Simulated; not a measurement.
A generated cell, in the space group of a known form (sites not compared), of BeTe: F-43m (No. 216), cF8, zinc blende type; a = b = c = 5.657 Å, α = β = γ = 90.00°; Te 4c (0.250, 0.250, 0.250); Be 4a (0.000, 0.000, 0.000). The numbers are results of r2SCAN (plane waves to 500 eV, PAW, scalar-relativistic), not measurements. Element references, the lowest calculated here: Be (P6₃/mmc), Te (P3₁21).

### Question
What is the computed formation energy of this F-43m form of BeTe from the elements (r2SCAN)?

### Answer
-0.46 eV/atom.

A lower structure of this composition may exist.

Static energies, no anion corrections, no zero-point energy. Values are rounded to 0.01 eV/atom. Not shown to be the ambient phase of their composition (a lower form may be missing, and a cell relaxed within its start's symmetry can be a saddle point): BeTe (F-43m). Spin-orbit coupling is missing from these energies, which matters for elements this heavy. The compounds carry no spin polarisation.
